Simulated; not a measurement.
GeS in a hypothetical structure relaxed from the MnP type (space group Pnma, No. 62; Ge on 4c, S on 4c; not the layered ground-state structure of GeS, which has the same space group) under volume change, HSE06 (plane waves, PAW), shape and atoms relaxed at each volume.

```
V (Å³/atom)  E − E(relaxed) (meV/atom)  P (GPa)  gap on the k-mesh (eV)
-----------  -------------------------  -------  ----------------------
19.506                            12.5     2.49                    0.82
20.149                             ___      ___                     ___
20.792                             1.1     0.57                    1.07
21.436                             0.0    -0.01                    1.24
22.079                             ___      ___                     ___
22.722                             2.8    -0.61                    1.60
23.365                             5.6    -0.75                    1.73
```

Task: Fill in the missing entries.

Result: 
- 20.149, E − E(relaxed) (meV/atom): 4.9
- 20.149, P (GPa): 1.37
- 20.149, gap on the k-mesh (eV): 0.94
- 22.079, E − E(relaxed) (meV/atom): 0.8
- 22.079, P (GPa): -0.38
- 22.079, gap on the k-mesh (eV): 1.43

Task: What does a third-order Birch–Murnaghan fit give for V₀, B₀ and B′?

Result: V₀ = 21.43 Å³/atom, B₀ = 15.6 GPa, B′ = 12.2.

Task: How does the gap respond to pressure near equilibrium?

Result: dE_g/d ln V ≈ 5.3 eV, so dE_g/dP = −(dE_g/d ln V)/B₀ ≈ -340 meV/GPa (for the gap sampled on this mesh, with the slope from a fit over all seven volumes; the rows next to equilibrium alone give a somewhat steeper one).

The HSE06 relaxation kept the symmetry of its start. The volume ended 54 % above that of the MnP-type cell from which a first relaxation with PBEsol had started. Scalar-relativistic: spin–orbit coupling is off unless named, which matters more the heavier the elements.

Potentials: the later of the program's two PAW sets.
